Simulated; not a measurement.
Mo₂NO₂:
```yaml
crystal:
  lattice:
    - [2.84798, 0.00000, 0.00000]
    - [-1.42399, 2.46642, 0.00000]
    - [0.00000, 0.00000, 37.00000]
  atoms:
    - { symbol: O, position: [0.00000, 0.00000, 0.43017] }
    - { symbol: Mo, position: [0.66667, 0.33333, 0.46205] }
    - { symbol: N, position: [0.00000, 0.00000, 0.50000] }
    - { symbol: Mo, position: [0.33333, 0.66667, 0.53795] }
    - { symbol: O, position: [0.00000, 0.00000, 0.56983] }
```
Free-standing layer in the xy plane with vacuum along z and no interaction between images.

In-plane strain on the r²SCAN+D4-relaxed layer, atoms relaxed; r²SCAN+D4 (plane waves, PAW). Strained cells keep their symmetry and size, so buckling under compression is not allowed; words on stability below refer to the unstrained layer.

```tsv
strain x / y (%)	ΔE (meV/atom)	tension xx (N/m)	tension yy (N/m)	thickness (Å)	work function (eV)
-2 / -2	19.6	-11.74	-11.74	5.24	5.72
-1 / 0	1.8	-4.11	-1.24	5.19	5.68
0 / 0	0.0	0.00	0.00	5.17	5.69
1 / 0	1.7	3.83	1.22	5.15	5.72
2 / 2	17.7	9.73	9.73	5.10	5.82
```

Space group P-3m1 (M2XT2 MXene (hcp sites)-type). The layer was typed in or built on a layer type; whether it exists free-standing was not checked. The cell was relaxed with r²SCAN+D4 under the symmetry of its start; its stability against distortions is not shown here. The workflow began spin-polarised and lost its moments. No Hubbard U is applied.

Potentials: the later of the program's two PAW sets.
